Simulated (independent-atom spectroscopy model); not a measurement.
Si₃N₄: calculated X-ray and electron spectroscopy data

Density 3.17 g/cm³ (nominal value); formula mass 140 g/mol; mass fractions Si 60.1 %, N 39.9 %.

**Photoelectron survey.** Peak areas are calculated for a homogeneous solid (computed cross sections, dipole angular factors, TPP-2M paths, tabulated binding energies of the elements, no chemical shifts). The TPP-2M gap parameter is 5.3 eV. At this photon energy non-dipole terms are ignored and TPP-2M is extrapolated. Listed are full shells bound by more than 14 eV, with kinetic energy above 150 eV and area above 1 % of the strongest (a doublet is listed only if both partners pass the cuts on binding and kinetic energy, and then whole if its stronger partner passes 1 %); Auger lines and the 2s levels of N, O and F are left out, and shallow levels are bands in real solids.

Conditions: photon energy 9251.7 eV, 90° between source and analyser.

```tsv
binding energy (eV)	assignment	relative intensity
149.7	Si 2s	7.7
401.6	N 1s	8.6
1839.0	Si 1s	100.0
```

**X-ray optical constants.** Computed refractive index n = 1 − δ + iβ (Henke tables, independent atoms, no near-edge structure). The attenuation length counts photoabsorption alone, and no critical angle is given where β exceeds 0.3 δ.

```
hν (eV)          δ          β  attenuation length (μm)  critical angle (°)
   52.1  9.767e-02  4.185e-02                   0.0452                   –
  91.84  2.475e-02  8.585e-03                    0.125                   –
  183.3  1.263e-02  8.625e-03                   0.0624                   –
    346  4.342e-03  1.368e-03                    0.208                   –
  524.9  2.200e-03  7.283e-04                    0.258                   –
 1253.6  4.009e-04  3.068e-05                     2.57                1.62
 5414.7  2.284e-05  7.135e-07                     25.5               0.387
 6930.3  1.388e-05  2.730e-07                     52.2               0.302
 9251.7  7.753e-06  8.758e-08                      122               0.226
  11200  5.277e-06  4.102e-08                      215               0.186
  22000  1.360e-06  2.692e-09                     1670              0.0945
```

The total electron density is 0.952 per Å³.

**Electron mean free paths.** Computed with TPP-2M (inelastic) and free-atom Dirac partial waves (elastic, transport); the effective attenuation length for overlayers is L = λ(1 − 0.738 ω) with albedo ω = λ/(λ + λ_tr). The TPP-2M gap parameter is 5.3 eV. Both formulas are extrapolated above 2 keV.

TPP-2M valence count per formula unit: 32; free-electron plasmon energy 24.5 eV.

| energy (eV) | inelastic λ (nm) | elastic (nm) | transport (nm) | albedo | attenuation length (nm) |
| --- | --- | --- | --- | --- | --- |
| 100 | 0.627 | 0.265 | 0.579 | 0.520 | 0.387 |
| 148 | 0.712 | 0.333 | 0.904 | 0.440 | 0.480 |
| 300 | 1.03 | 0.508 | 2.14 | 0.325 | 0.784 |
| 500 | 1.44 | 0.709 | 4.35 | 0.249 | 1.18 |
| 700 | 1.84 | 0.896 | 7.11 | 0.205 | 1.56 |
| 2000 | 4.14 | 1.99 | 36.8 | 0.101 | 3.83 |
| 3000 | 5.76 | 2.78 | 71.9 | 0.074 | 5.45 |
| 8940 | 14.4 | 7.27 | 474 | 0.029 | 14.1 |

**Photon attenuation.** Computed as the mass-weighted sum of elemental attenuation coefficients from the Elam tables.

| hν (keV) | μ/ρ (cm²/g) | half-value layer (mm) | photo (%) | coherent (%) | incoherent (%) |
| --- | --- | --- | --- | --- | --- |
| 3.27 | 509.5 | 0.00429 | 99.7 | 0.2 | 0.0 |
| 5 | 159.8 | 0.0137 | 99.4 | 0.6 | 0.1 |
| 8.048 | 41.15 | 0.0531 | 98.3 | 1.4 | 0.3 |
| 15 | 6.702 | 0.326 | 94.0 | 3.9 | 2.0 |
| 17.48 | 4.301 | 0.508 | 91.8 | 4.9 | 3.3 |
| 59.54 | 0.2677 | 8.17 | 31.2 | 10.8 | 58.0 |
| 140.5 | 0.1450 | 15.1 | 3.6 | 4.0 | 92.3 |
| 300 | 0.1076 | 20.3 | 0.5 | 1.2 | 98.3 |
| 328 | 0.1039 | 21.0 | 0.4 | 1.1 | 98.6 |
| 430 | 0.09309 | 23.5 | 0.2 | 0.7 | 99.1 |
